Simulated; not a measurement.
TaS2:
```xyz
3
Lattice="1.6681 0.9630 6.3875 -1.6681 0.9630 6.3875 0.0000 -1.9261 6.3875" Properties=species:S:1:pos:R:3 pbc="T T T"
Ta     0.0000     0.0000     3.1953
S      0.0000     0.0000    11.1336
S      0.0000     0.0000     8.0337
```

Relaxed with r²SCAN. Special points in fractions of this cell's reciprocal vectors: Γ (0.000, 0.000, 0.000); T (0.500, 0.500, 0.500); H2 (0.818, 0.182, 0.500); H0 (0.500, -0.182, 0.182); L (0.500, 0.000, 0.000); S0 (0.341, -0.341, 0.000); S2 (0.659, 0.000, 0.341); F (0.500, 0.000, 0.500).

**Question.** List the band energies nearest the Fermi level at these points for DFT-r²SCAN with PAW potentials.

**Answer.** In eV from the Fermi level; about four levels below and three above (degenerate sets whole), none deeper than 8.9 eV; points with the same levels are listed once.

| k | below | above |
|---|---|---|
| Γ | -2.73 -2.73 -1.60 -1.60 -0.75 | 0.82 3.31 3.31 |
| T | -2.74 -2.74 -2.48 -1.57 -1.57 | 1.66 3.36 3.36 |
| H2 | -4.16 -3.77 -3.03 -1.94 | 0.64 2.51 4.34 |
| L | -3.27 -1.53 -1.48 -0.32 | 3.74 4.11 4.80 |
| S0 | -4.20 -3.77 -2.99 -1.96 | 0.66 2.48 4.34 |
| F | -3.20 -1.96 -1.61 -0.25 | 3.71 4.15 4.49 |

Space group R3m. The workflow started from a Materials Project entry (that database holds measured and hypothetical structures alike); the Crystallography Open Database copy checked does not list it. It is not the phase usual at ambient conditions. The r²SCAN relaxation kept the symmetry of its start; whether a distortion lowers the energy is not shown. The run is not spin-polarised. A crystal of weakly bound layers computed without a dispersion correction: the cell and the soft elastic constants depend strongly on that. With an odd number of electrons in the cell and no spin polarisation, the count alone makes it a metal. Spin–orbit coupling is left out wherever it is not named.

Potentials: the later of the program's two PAW sets.
